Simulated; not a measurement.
A run. Input:

Input:
```yaml
crystal:
  lattice:
    - [0.0, 2.6148601367, 2.6148601367]
    - [2.6148601367, 0.0, 2.6148601367]
    - [2.6148601367, 2.6148601367, 0.0]
  atoms:
    - { symbol: Mg, position: [0.0, 0.0, 0.0] }
    - { symbol: S, position: [0.5, 0.5, 0.5] }
kpoints:
  mp_grid: { grid: [9, 9, 9] }
basis: { xc_grid: 2 }
hamiltonian:
  xc: pbe
  pseudopotentials: { paw: { folder: ./paw }, kind: paw }
scf:
  occupations: { method: gaussian, width: 0.01 }
relax:
  f_tol: 0.01
  max_steps: 60
  cell: { stress_tol: 0.015 }
output: { eigenvalues: true }
```

Output (shortened):

```
Pseudopotential: Mg, paw, valence charge 10
Pseudopotential: S, paw, valence charge 6
Functional definition: PBE
Crystal: 2 atoms, lattice volume = 35.758 Å³
Basis set: ecut = 420 eV, 725 PW (Γ), exchange–correlation on 50×50×50 points (8 copies of the dense FFT grid, shifted against one another)
Bands: 12, of which v1, the nominal top of the filled ones, is band 8 counted from 1 (7 counted from 0)
Symmetry: 48 space group operations
Space group: Fm-3m (ITA 225), of the structure as read, at distance tolerance 3.3e-5 Å
k-points: 35 of 729
SCF iter   1: F=—  HF=-2828.738052 eV  |F-HF|=—  |Δ(HF+E_count)|=         —  Δρ=3.57e-2  dr2=3.21e-1  ethr=3.10e-3  ⟨swp⟩=6.4  Hψ=2894  notcnv=0
preconditioner: auto → none
SCF iter   2: F=—  HF=-2828.723793 eV  |F-HF|=—  |Δ(HF+E_count)|=   1.43e-2  Δρ=1.44e-2  dr2=3.86e-2  ethr=2.00e-3  ⟨swp⟩=3.0  Hψ=1086  notcnv=0
SCF iter   3: F=—  HF=-2828.744210 eV  |F-HF|=—  |Δ(HF+E_count)|=   2.04e-2  Δρ=4.17e-3  dr2=5.45e-3  ethr=2.41e-4  ⟨swp⟩=3.1  Hψ=792  notcnv=0
SCF iter   4: F=—  HF=-2828.747003 eV  |F-HF|=—  |Δ(HF+E_count)|=   2.79e-3  Δρ=7.79e-4  dr2=1.25e-4  ethr=3.41e-5  ⟨swp⟩=2.0  Hψ=680  notcnv=0
SCF iter   5: F=—  HF=-2828.747171 eV  |F-HF|=—  |Δ(HF+E_count)|=   1.68e-4  Δρ=1.01e-4  dr2=1.86e-6  ethr=7.80e-7  ⟨swp⟩=2.2  Hψ=720  notcnv=0
SCF iter   6: F=—  HF=-2828.747169 eV  |F-HF|=—  |Δ(HF+E_count)|=   1.18e-6  Δρ=7.75e-6  dr2=3.05e-8  ethr=6.25e-10  ⟨swp⟩=7.6  Hψ=2283  notcnv=0
SCF iter   7: F=-2828.747169 eV  HF=-2828.747169 eV  |F-HF|=5.82e-11  |Δ(HF+E_count)|=   5.30e-9  Δρ=4.10e-7  dr2=4.41e-11  ethr=1.90e-10  ⟨swp⟩=2.7  Hψ=1435  notcnv=0
SCF 1 converged in 7 iterations: F = -2828.747169 eV  dr2 = 4.41e-11
relax step   1: F+E_penalty+E_count = -2828.74716936 eV  Δ(F+E_penalty+E_count) = +0.000e0 eV  max|allowed force component| = 0.0 eV/Å  Δτ_max = 0.0000 Å  P = +0.001 GPa  Ω = 35.758 Å³  (7 SCF iters, dr2 threshold 1.00e-7 eV, accepted)
Crystal: 2 atoms, lattice volume = 35.758 Å³
iter 1 solved again at ethr=4.71e-6 eV; its pass at ethr=3.10e-3 eV (dr2=7.54e-4 eV) is discarded
SCF iter   1: F=—  HF=-2828.747170 eV  |F-HF|=—  |Δ(HF+E_count)|=         —  Δρ=3.48e-6  dr2=5.07e-9  ethr=4.71e-6  ⟨swp⟩=3.1  Hψ=3913  notcnv=0
preconditioner: auto → none
SCF iter   2: F=—  HF=-2828.747169 eV  |F-HF|=—  |Δ(HF+E_count)|=   2.80e-7  Δρ=3.26e-6  dr2=5.18e-9  ethr=3.17e-11  ⟨swp⟩=4.0  Hψ=1073  notcnv=0
SCF iter   3: F=—  HF=-2828.747169 eV  |F-HF|=—  |Δ(HF+E_count)|=   1.46e-9  Δρ=1.66e-6  dr2=1.18e-9  ethr=3.17e-11  ⟨swp⟩=1.7  Hψ=492  notcnv=0
SCF iter   4: F=—  HF=-2828.747169 eV  |F-HF|=—  |Δ(HF+E_count)|=  3.30e-10  Δρ=7.75e-7  dr2=2.38e-10  ethr=7.35e-12  ⟨swp⟩=1.8  Hψ=491  notcnv=0
SCF iter   5: F=—  HF=-2828.747169 eV  |F-HF|=—  |Δ(HF+E_count)|=  5.96e-11  Δρ=2.56e-7  dr2=2.23e-11  ethr=1.49e-12  ⟨swp⟩=2.0  Hψ=511  notcnv=0
SCF iter   6: F=—  HF=-2828.747169 eV  |F-HF|=—  |Δ(HF+E_count)|=  1.82e-12  Δρ=1.62e-7  dr2=1.05e-11  ethr=1.00e-12  ⟨swp⟩=1.0  Hψ=420  notcnv=0
SCF iter   7: F=-2828.747169 eV  HF=-2828.747169 eV  |F-HF|=9.09e-13  |Δ(HF+E_count)|=  3.18e-12  Δρ=6.63e-8  dr2=1.71e-12  ethr=1.00e-12  ⟨swp⟩=4.9  Hψ=1675  notcnv=0
SCF 2 converged in 7 iterations: F = -2828.747169 eV  dr2 = 1.71e-12
relax step   2: F+E_penalty+E_count = -2828.74716936 eV  Δ(F+E_penalty+E_count) = -1.637e-11 eV  max|allowed force component| = 0.0 eV/Å  Δτ_max = 0.0000 Å  P = +0.001 GPa  Ω = 35.758 Å³  stress off target by 8.00e-4 GPa  SCF on the basis re-selected at this …
basis re-selected at this cell: Δ(F+E_penalty+E_count) = -1.637e-11 eV, ΔP =  0.000 GPa vs the last step
the relaxation is at rest under the 48 symmetry operations that the run kept from its start: a minimum is not shown …
SCF converged after 7 iterations
Free energy (F): -2828.747169 eV
Harris-Foulkes:  -2828.747169 eV  (|F-HF|=9.09e-13)
Internal energy: -2828.747169 eV  (E = F + TS)
E sigma→0 (E₀):  -2828.747169 eV
Fermi energy:    7.629653 eV
--- Per-component energies (eV) ---
  E_band       = -334.923822
  E_kinetic    = 178.089364
  E_local      = -1771.982204  (includes V_loc(G=0)·N_el)
  E_nonlocal   = 229.087152
  E_hartree    = 601.569598
  E_xc         = -116.934852
  E_vxc        = -118.901376  (∫ρ·V_xc dr)
  E_paw        = -910.108975  (= ΣΔE_a)
  E_vpaw       = -54.355806  (= ΣTr[D̂ρ^β])
  E_aug_tail   = -0.000153  (compensation charges beyond the density's cutoff)
  E_ewald      = -1038.467100
  E_smearing   =  0.000000  (= −TS)
  E_closure    = 0.000000  (closes the sum)
  Σ components = -2828.747169   (vs F -2828.747169, Δ=0.00e0)
  [band-id]    e_kinetic+e_local+e_nonlocal+2·e_hartree+e_vxc+e_vpaw+e_augmentation_tail = -334.923826   (vs E_band -334.923822, Δ=-4.71e-6)
--- Forces (eV/Å), atoms counted from 1 ---
  atom   1  Mg     0.00000000     0.00000000     0.00000000
  atom   2  S      0.00000000     0.00000000     0.00000000
  max |Σ_I F_I| component: 0.0 eV/Å
--- Stress (GPa, compression-positive) ---
        0.000800       0.000000       0.000000
        0.000000       0.000800       0.000000
        0.000000       0.000000       0.000800
  P = ⅓ Tr σ = 0.0008 GPa (0.008 kbar)
--- Band table (eV; the first three rows and the last of 35) ---
  k-point 0: bands = ["-68.5600", "-35.3120", "-35.3120", "-35.3120", "-6.3926", "6.1870", "6.1870", "6.1870", "9.7899", "14.1175", "14.1175", "14.1175"]
  k-point 1: bands = ["-68.5600", "-35.3127", "-35.3121", "-35.3121", "-6.2748", "5.3318", "6.1086", "6.1086", "10.4743", "13.8273", "14.3257", "14.3257"]
  k-point 2: bands = ["-68.5599", "-35.3145", "-35.3123", "-35.3123", "-5.9488", "3.8005", "5.9260", "5.9260", "11.0904", "14.1174", "14.1336", "14.1336"]
  k-point 34: bands = ["-68.5597", "-35.3162", "-35.3155", "-35.3141", "-4.7564", "2.7207", "3.2819", "4.1207", "11.3123", "13.5399", "13.8283", "15.2374"]
--- Relaxed structure (1 steps of the walk, 1 accepted, 1 SCFs on fresh bases) ---
  F+E_penalty+E_count = -2828.74716936 eV   max|allowed force component| = 0.0 eV/Å   (the final SCF, on the basis selected at the relaxed cell)
  cell:  # Å, volume = 35.7582 Å³
    - [0.0, 2.6148601367, 2.6148601367]
    - [2.6148601367, 0.0, 2.6148601367]
    - [2.6148601367, 2.6148601367, 0.0]
  atoms:
    - { symbol: Mg, position: [0.0, 0.0, 0.0] }
    - { symbol: S, position: [0.49999999999999994, 0.49999999999999994, 0.49999999999999994] }
```

Cost: very roughly 4 core-seconds on shared cores.

The PBE relaxation kept the symmetry of its start.

Potentials: the earlier of the program's two PAW sets.

The program is a plane-wave DFT code.
